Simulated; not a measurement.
BeS (CsCl type, Pm-3m), the unnamed program at the PBEsol level (PAW), all energies at zero smearing, with the estimated change up to a 700 eV cutoff added, with one set of potentials and settings (totals compare only within such a set). Cell of 2 atoms (1 Be, 1 S): -974.607 eV.

| element | reference phase | E (eV/atom) |
|---|---|---|
| Be | P6_3/mmc, 2 atoms in the cell | -90.3485 |
| S | Fddd, 32 atoms in the cell | -884.8925 |

Formation energy per atom, worked out: (-974.607 − 1×(-90.3485) − 1×(-884.8925))/2 = 0.317 eV/atom (31 kJ per mol of atoms), at 0 K, without zero-point energy or fitted corrections.

The cell is a constructed one: a structure type filled with these elements; neither database checked (COD, Materials Project) lists it. COD files the formula under space group No. 216, so this cell is another polymorph or a model. Its standing as an ambient phase is unchecked. The cell was relaxed with PBEsol under the symmetry of its start. At this level the phase is dynamically unstable (imaginary phonons). The references are the lowest solids computed at this level, not always the standard phases.

Potentials: the earlier of the program's two PAW sets. The files were generated under PBE; for other functionals the program regenerates the frozen cores, and for LDA and PBEsol the local potential too.
